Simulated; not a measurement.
The cell whose phonons are given is a generated cell of Cr: the first start was made by placing the elements on the sites of a structure type, and the end was not matched to a known phase here, so it may be hypothetical. Known forms of Cr include space group No. 229.

Phonons of a relaxed structure of Cr by density-functional perturbation theory (low response-accuracy setting, no LO–TO term) at Γ and zone-boundary points with q components 0 or ½ of the primitive reciprocal vectors. Calculation: PBEsol (plane waves to 420 eV, PAW, scalar-relativistic). Γ-centred k-mesh 22×22×22, Fermi–Dirac smearing 0.05 eV. The values are rounded to 5 cm⁻¹; in metals and narrow-gap cells they move by 10 % and more with mesh and smearing.

```
CELL_PARAMETERS angstrom
      1.19216    -2.25163     0.00000
      1.19216     2.25163     0.00000
      0.00000     0.00000     2.20405
ATOMIC_POSITIONS crystal
  Cr 0.00000 0.00000 0.00000
```

Space group Cmmm (No. 65).

```
q            wavenumbers (cm⁻¹; i marks imaginary)
-----------  -------------------------------------
Γ                                           0 (×3)
S (½, 0, 0)                         235i, 170, 320
Y (½, ½, 0)                         230i, 105, 325
Z (0, 0, ½)                        210i, 175i, 275
```

What do these wavenumbers say about the structure?

It is dynamically unstable: imaginary modes at S (½, 0, 0) (235i cm⁻¹), Y (½, ½, 0) (230i cm⁻¹), Z (0, 0, ½) (210i cm⁻¹).

The atoms are displaced along the most unstable mode at S (½, 0, 0) (largest move 0.15 Å) and cell and atoms are relaxed. What results?

The pattern moves Cr by 1.00 (largest amplitude of each element, relative to the largest of all) and lowers the symmetry to P2/c (No. 13) in a cell of 2 atoms. On relaxation it does not go back: it reaches I4/mmm (No. 139), 0.50 eV/atom below the parent; volume -3.7 %.

```cif
data_Cr2
_chemical_formula_sum 'Cr2'
_space_group_name_H-M_alt 'I4/mmm'
_space_group_IT_number 139
_space_group_name_Hall '-I 4 2'
_cell_length_a 2.33229
_cell_length_b 2.33229
_cell_length_c 4.18985
_cell_angle_alpha 90.000
_cell_angle_beta 90.000
_cell_angle_gamma 90.000
loop_
_atom_site_label
_atom_site_type_symbol
_atom_site_symmetry_multiplicity
_atom_site_Wyckoff_symbol
_atom_site_fract_x
_atom_site_fract_y
_atom_site_fract_z
_atom_site_occupancy
Cr1 Cr 2 a 0.00000 0.00000 0.00000 1
```
(The calculation used a cell of 1 atom; values per cell refer to that cell.)

No spin polarisation in the result. A magnetic state may lie lower.
